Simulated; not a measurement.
Relaxed-ion elastic tensor of GaRh3C (anti-perovskite, Pm-3m) in GPa (Voigt order), the unnamed program at the r²SCAN level (PAW); density 10.02 g/cm³, 12.94 Å³ per atom.

```
 390   163   163   0.0   0.0   0.0
 163   390   163   0.0   0.0   0.0
 163   163   390   0.0   0.0   0.0
 0.0   0.0   0.0  64.2   0.0   0.0
 0.0   0.0   0.0   0.0  64.2   0.0
 0.0   0.0   0.0   0.0   0.0  64.2
```

**Question.** Is the crystal mechanically stable?

**Answer.** Yes: the smallest eigenvalue of C is 64.2 GPa.

**Question.** Work out the Voigt, Reuss and Hill averages.

**Answer.** K_V = 239, K_R = 239, K_H = 239; G_V = 83.8, G_R = 77.6, G_H = 80.7 GPa.

**Question.** Give Young's modulus, Poisson's ratio, Pugh's ratio and the universal anisotropy index.

**Answer.** E = 9KG/(3K + G) = 218 GPa; ν = 0.35; K/G = 2.95 (ductile by the Pugh limit of 1.75); A_U = 5G_V/G_R + K_V/K_R − 6 = 0.40.

**Question.** Estimate the sound speeds and the Debye temperature.

**Answer.** v_l = √((K + 4G/3)/ρ) = 5880 m/s, v_t = √(G/ρ) = 2840 m/s, mean 3190 m/s; Θ = (h/k)(3n/4πV)^(1/3) v_m = 405 K.

**Question.** Give the Zener ratio and Young's modulus along [100], [110] and [111].

**Answer.** A = 2C44/(C11 − C12) = 0.57; 1/E = S11 − 2(S11 − S12 − S44/2)Γ with Γ = 0, 1/4, 1/3 gives 294, 196, 177 GPa.

The start of the workflow was typed in or built on a structure type; neither database checked (COD, Materials Project) lists it. Whether it is the stable phase at ambient conditions was not checked. The r²SCAN relaxation kept the symmetry of its start; its stability against distortions is not shown here. The run is not spin-polarised. As this level gives no gap, shear constants depend on the k-mesh and smearing (Fermi–Dirac, 0.1 eV here).

Potentials: the earlier of the program's two PAW sets. The files were generated under PBE; for other functionals the program regenerates the frozen cores, and for LDA and PBEsol the local potential too.
